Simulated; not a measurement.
Input:

CdTe:
```yaml
crystal:
  lattice:
    - [0.00000, 3.28201, 3.28201]
    - [3.28201, 0.00000, 3.28201]
    - [3.28201, 3.28201, 0.00000]
  atoms:
    - { symbol: Te, position: [0.75000, 0.75000, 0.75000] }
    - { symbol: Cd, position: [0.00000, 0.00000, 0.00000] }
```

This is the HSE06-relaxed structure.

Question: All from the unnamed program at the HSE06 level (PAW), unless another level is named. Predict the band gap.

Answer: 1.50 eV (direct).

Question: Predict the valence-band maximum.

Answer: at Γ.

Space group F-43m (zinc blende). Symmetry was held in the HSE06 relaxation. The hybrid was solved on a coarse mesh, the path and, where they were found, the r²SCAN edge points; its band edges are the extreme levels among these. Scalar-relativistic: spin–orbit coupling is off unless named, which matters more the heavier the elements.

Potentials: the later of the program's two PAW sets.
